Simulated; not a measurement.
# Li$_{2}$Pd: stiffness from a series of strains

```
CELL_PARAMETERS angstrom
4.22670 0.00000 0.00000
-2.11335 3.66043 0.00000
0.00000 0.00000 2.73190
ATOMIC_POSITIONS crystal
Li 0.33333 0.66667 0.50000
Li 0.66667 0.33333 0.50000
Pd 0.00000 0.00000 0.00000
```

Atoms are numbered in the order listed.

The cell comes from COD entry 1523156, which wasn't checked; take it as a given geometry.

Spin polarisation is left out, and whether a magnetic state lies lower isn't shown here.

The calculation used an electronic-structure code, DFT, LDA, all-electron LAPW, scalar-relativistic.

The runs use a Γ-centred 11×11×15 k mesh, Fermi–Dirac smearing of 0.08 eV, basis error target 0.5 meV/atom, no spin polarisation.

The strain is applied along the Cartesian axes of the cell as listed (the other components stay zero). Fractional coordinates are held (clamped ions).

σ is the change of stress from the unstrained cell, whose pressure is -4.95 GPa (positive in compression); in σ tension is positive, so slopes are stress–strain coefficients at that pressure. In a metal the k mesh adds noise.

Only quantities that a quadratic follows smoothly over the whole series are listed; rougher ones are left out.

```tsv
εzz	σzz (GPa)	σxx (GPa)
-0.0200	-3.06	-0.36
0.0000	0.00	0.00
0.0100	1.32	0.15
0.0200	2.52	0.29
```

Fit the series and read off the stiffness at zero strain.

Least-squares fits y = p0 + p1 x + p2 x² to the rows give σzz (GPa): p1 = 139, p2 = -670; σxx (GPa): p1 = 16.2, p2 = -84. So C33 = 139 GPa and C13 = 16 GPa, for these axes.

One run, at εzz = -0.0100, is withheld. Predict its row.

The fits give -1.46, -0.17; the run gave -1.46, -0.17.

Time and hardware: 5 timed runs behind this (inputs of 3 atoms) took 19 to 27 s of wall time each (median 20 s), on one thread of Intel Xeon 6975P-C (Granite Rapids). Launch command: `dft run input.yaml --threads 1 --pin off --max-ram 4096MiB --backend cpu --events-out ev --progress --plain --runs-dir out`. The hosts were shared, and the program was a development build.
